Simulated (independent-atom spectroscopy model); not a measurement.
Angle-resolved photoemission from 2.9 nm GaP on SrTiO₃

Model calculation of the angle-resolved photoelectron peak ratio of a uniform film on a substrate, with effective attenuation lengths from TPP-2M inelastic mean free paths (nominal band gaps) corrected for elastic scattering by the single-scattering albedo, Dirac-Hartree-Slater cross sections, magic-angle geometry in the dipole approximation. Angles are from the surface normal. Film GaP (3.92 g/cm³) on SrTiO₃ (5.12 g/cm³), photon energy 1486.7 eV, peaks Ga 2p3/2 (film) and O 1s (substrate).

Attenuation lengths: 0.872 nm for the film peak in the film, 1.87 nm for the substrate peak in the film and 1.58 nm in the substrate.

The ratio is R = R∞·[1 − exp(−d/(L_f cos θ))]/exp(−d/(L_s cos θ)), with L_f and L_s the first two lengths and R∞ = 1.871 the ratio of the bulk signals, which holds the third.

```
emission angle (°)  film/substrate ratio
                 0                  8.53
                10                  8.76
                20                  9.50
                30                  11.0
                40                  14.0
                45                  16.7
                50                  20.9
                55                  28.0
```
